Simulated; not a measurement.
The relaxed structure here is a generated cell of PbSe: the first start was made by a random draw of sites in a space group, and the end was not matched to a known phase here, so it may be hypothetical. Known forms of PbSe include space group No. 225.

A relaxed structure of PbSe. Computed with r2SCAN (plane waves to 500 eV, PAW, scalar-relativistic).

```xyz
8
Lattice="-4.0439 4.0439 4.0439 4.0439 -4.0439 4.0439 4.0439 4.0439 -4.0439" Properties=species:S:1:pos:R:3 pbc="T T T"
Pb     3.0329     3.0329     3.0329
Pb     1.0110     5.0549    -1.0110
Pb     5.0549    -1.0110     1.0110
Pb    -1.0110     1.0110     5.0549
Se     1.0110     1.0110     1.0110
Se    -1.0110     3.0329     1.0110
Se     3.0329     1.0110    -1.0110
Se     1.0110    -1.0110     3.0329
```

Task: Determine the symmetry and give the standard cell with its independent sites.

Result: Space group I4₁32 (No. 214); a = b = c = 8.0879 Å, α = β = γ = 90.00°

```json
[
 {"atom": "Pb", "site": "8b", "symmetry": ".32", "x": "0.3750", "y": "0.3750", "z": "0.3750"},
 {"atom": "Se", "site": "8a", "symmetry": ".32", "x": "0.1250", "y": "0.1250", "z": "0.1250"}
]
```

Task: Give the shortest distances between elements (the closest pairs, up to four, under 3.6 Å).

Result: Pb–Pb 2.86 Å; Se–Se 2.86 Å; Pb–Se 3.50 Å.

```yaml
volume_per_atom: 33.07 Å³
density: 7.19 g/cm³
band_gap: no gap (metallic)
Density of states at the Fermi level: about 0.63 states/eV/atom (0.05 eV Fermi–Dirac broadening, 8×8×8 k-mesh)
```

No spin polarisation in the result.

The run could not lose the symmetry of its start: the end is stationary, and may be a saddle point rather than a minimum.

All atoms sit on sites fixed by symmetry, so only the cell could relax.
